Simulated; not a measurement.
NbP (NbAs type, space group I4_1md)

```yaml
crystal:
  lattice:
    - [-1.67001, 1.67001, 5.72401]
    - [1.67001, -1.67001, 5.72401]
    - [1.67001, 1.67001, -5.72401]
  atoms:
    - { symbol: Nb, position: [0.99944, 0.99944, 0.00000] }
    - { symbol: Nb, position: [0.74944, 0.24944, 0.50000] }
    - { symbol: P, position: [0.41656, 0.41656, 0.00000] }
    - { symbol: P, position: [0.16656, 0.66656, 0.50000] }
```

The slice is a (001) plane (indices of the conventional cell) through the point (0.749, 0.249, 0.500) (fractional), spanned by u = [101] and v = [011] in vectors of this cell: u (3.34 Å) and v (3.34 Å, at 90° to u). It covers one period; positions are fractions (u, v).

Level of theory: r2SCAN (plane waves to 500 eV, PAW, scalar-relativistic). k mesh 20×20×20. These are valence fields of a PAW run, semicore shells included where kept as valence: close to a nucleus they are smooth pseudo fields. At this level the bands of NbP touch or barely overlap. NbP is run without spin polarisation. NbP was placed on the NbAs prototype; in this space group it isn't among the measured cells at hand, so whether it has been observed is unchecked. NbP was relaxed with its symmetry unable to fall.

**Question.** Sketch the valence electron density on this plane as a map.

**Answer.** 
```tsv
v \ u	0.00	0.10	0.20	0.30	0.40	0.50	0.60	0.70	0.80	0.90
0.90	0.7	0.7	0.3	-0.3	-0.6	-0.7	-0.6	-0.3	0.3	0.7
0.80	0.4	0.3	-0.1	-0.5	-0.6	-0.6	-0.6	-0.5	-0.1	0.3
0.70	-0.2	-0.3	-0.5	-0.5	-0.5	-0.5	-0.5	-0.5	-0.5	-0.3
0.60	-0.6	-0.6	-0.6	-0.5	-0.4	-0.4	-0.4	-0.5	-0.6	-0.6
0.50	-0.7	-0.7	-0.6	-0.5	-0.4	-0.4	-0.4	-0.5	-0.6	-0.7
0.40	-0.6	-0.6	-0.6	-0.5	-0.4	-0.4	-0.4	-0.5	-0.6	-0.6
0.30	-0.2	-0.3	-0.5	-0.5	-0.5	-0.5	-0.5	-0.5	-0.5	-0.3
0.20	0.4	0.3	-0.1	-0.5	-0.6	-0.6	-0.6	-0.5	-0.1	0.3
0.10	0.7	0.7	0.3	-0.3	-0.6	-0.7	-0.6	-0.3	0.3	0.7
0.00	0.6	0.7	0.4	-0.2	-0.6	-0.7	-0.6	-0.2	0.4	0.7
```

Values: log₁₀ of the valence density in e/Å³. The scale is logarithmic, as a density can span decades between atoms and voids.
